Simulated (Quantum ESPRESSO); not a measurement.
Field gradients of KLaF4 from a PBE PAW density (pw.x of a modified build of Quantum ESPRESSO, JTH datasets) with the all-electron reconstruction of Petrilli and co-workers. The input of pw.x:

```
&CONTROL
  calculation = 'scf'
  prefix = 'x'
  pseudo_dir = './pseudo'
  outdir = './out'
  tprnfor = .true.
/
&SYSTEM
  ibrav = 0
  nat = 6
  ntyp = 3
  ecutwfc = 60
  ecutrho = 240
  occupations = 'fixed'
  nbnd = 28
/
&ELECTRONS
  conv_thr = 1e-11
/
ATOMIC_SPECIES
K 39.098 K.GGA_PBE-JTH.UPF
La 138.905 La.GGA_PBE-JTH.UPF
F 18.998 F.GGA_PBE-JTH.UPF
CELL_PARAMETERS angstrom
    4.073460000000     0.000000000000     0.000000000000
    0.000000000000     4.073460000000     0.000000000000
    0.000000000000     0.000000000000     6.153550000000
ATOMIC_POSITIONS crystal
K      0.000000000000     0.000000000000     0.000000000000
La     0.500000000000     0.500000000000     0.500000000000
F      0.500000000000     0.000000000000     0.716390000000
F      0.500000000000     0.000000000000     0.283610000000
F      0.000000000000     0.500000000000     0.716390000000
F      0.000000000000     0.500000000000     0.283610000000
K_POINTS automatic
6 6 4 0 0 0
```
Geometry: a computed entry of the Materials Project; it was not checked against measured cells. It is KLaF4 in P4/mmm; whether this form has been observed was not checked. Stability against distortions was not tested. The run has no spin polarisation.

Vzz is the sum of three terms, each taken along its main axis: the smooth valence density, the ions (nucleus and frozen core) with the augmentation charges of all other spheres, and the all-electron minus smooth density in the atom's own sphere. The split hangs on the datasets.  Cores are frozen. Against all-electron runs on small test molecules, this scheme's |Vzz| missed by +10 % on K, −6 to +4 % (−29 % in KF) on F. La had no test against all-electron runs. Spin–orbit coupling is left out, a limit on La. Where η passes 0.9 the sign of Vzz means little.

```json
[
 {"site": "K (atom 1)", "smooth valence density": "-0.150", "ions and other spheres": "0.136", "own sphere": "[?]", "Vzz (a.u.)": "[?]"},
 {"site": "La (atom 2)", "smooth valence density": "0.113", "ions and other spheres": "-0.113", "own sphere": "[?]", "Vzz (a.u.)": "[?]"}
]
```

Fill in the missing entries.


- K (atom 1), own sphere: -0.177
- K (atom 1), Vzz (a.u.): -0.191
- La (atom 2), own sphere: 0.701
- La (atom 2), Vzz (a.u.): 0.702
